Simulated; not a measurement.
GeF4:
```
CELL_PARAMETERS angstrom
     -2.58467     2.58467     2.58467
      2.58467    -2.58467     2.58467
      2.58467     2.58467    -2.58467
ATOMIC_POSITIONS crystal
  Ge 0.00000 0.00000 0.00000
  F  0.00000 0.62283 0.00000
  F  0.37717 0.37717 0.37717
  F  0.62283 0.00000 0.00000
  F  0.00000 0.00000 0.62283
```

Relaxed with LDA. Special points in fractions of this cell's reciprocal vectors: Γ (0.000, 0.000, 0.000); H (0.500, -0.500, 0.500); N (0.000, 0.000, 0.500); P (0.250, 0.250, 0.250).

**Question.** List the band energies nearest the valence-band maximum at these points for LDA with spin–orbit coupling (plane waves, PAW).

**Answer.** In eV from the valence-band maximum; about four levels below and three above (degenerate sets whole), none deeper than 8.9 eV; points with the same levels are listed once.

| k | below | above |
|---|---|---|
| Γ | -0.41 -0.41 -0.41 -0.41 | 5.16 5.16 11.83 11.83 |
| H | 0.00 0.00 0.00 0.00 | 8.53 8.53 10.40 10.40 |
| N | -0.51 -0.51 -0.25 -0.25 | 7.06 7.06 10.41 10.41 |
| P | -0.57 -0.57 -0.57 -0.57 | 7.14 7.14 11.25 11.25 |

Space group I-43m. The workflow started from a Materials Project entry (that database holds measured and hypothetical structures alike); the Crystallography Open Database files this formula in space group No. 217, but the cells were not matched. Its standing as an ambient phase is unchecked. Symmetry was held in the LDA relaxation; whether a distortion lowers the energy is not shown. A crystal of weakly bound molecules computed without a dispersion correction: the cell and the soft elastic constants depend strongly on that.

Potentials: the later of the program's two PAW sets.
